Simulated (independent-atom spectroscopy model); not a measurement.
# Al: neutron scattering length density

Material: Al, density 2.7 g/cm³ (nominal value). Calculated from tabulated bound coherent scattering lengths (real part) and cross sections, with absorption scaled as 1/v; nuclear scattering only.

Wavelength 4 Å.

| Quantity | Value |
| --- | --- |
| Scattering length density | 2.08 × 10⁻⁶ Å⁻² |
| Critical q | 0.0102 Å⁻¹ |
| Absorption coefficient | 0.0310 cm⁻¹ |
| Incoherent coefficient | 0.000494 cm⁻¹ |
| N × coherent cross section (no crystal structure) | 0.0901 cm⁻¹ |
| 1/e length, absorption and incoherent | 318 mm |
| X-ray scattering length density at Cu Kα (rₑNΣf₁, Henke) | 22.4 × 10⁻⁶ Å⁻² |
